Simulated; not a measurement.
Os (diamond, Fd-3m) at seven volumes, the unnamed program at the PBEsol level (PAW), scaled uniformly. One row is withheld.

```
V (Å³/atom)  P (GPa)
-----------  -------
18.936         26.13
19.561         15.94
20.185             ?
20.809          0.00
21.433         -6.18
22.058        -11.40
22.682        -15.81
```

Q: Fit the shown pressures and predict the withheld one.

A: P = (3/2)B₀(x^(7/2) − x^(5/2))[1 + (3/4)(B′ − 4)(x − 1)] with x = (V₀/V)^(2/3). Least squares on the six rows gives V₀ = 20.809 Å³/atom, B₀ = 223 GPa, B′ = 4.56. At V = 20.185, x = 1.0205 and P = 7.28 GPa. The run itself gave 7.31 GPa.

The start of the workflow was typed in or built on a structure type; neither database checked (COD, Materials Project) lists it. It is not the phase usual at ambient conditions (space group No. 194). The PBEsol relaxation kept the symmetry of its start; of distortions, only those at the zone centre were tested. The run is not spin-polarised. Scalar-relativistic: spin–orbit coupling is off unless named, which matters more the heavier the elements.

Potentials: the earlier of the program's two PAW sets. The files were generated under PBE; for other functionals the program regenerates the frozen cores, and for LDA and PBEsol the local potential too.
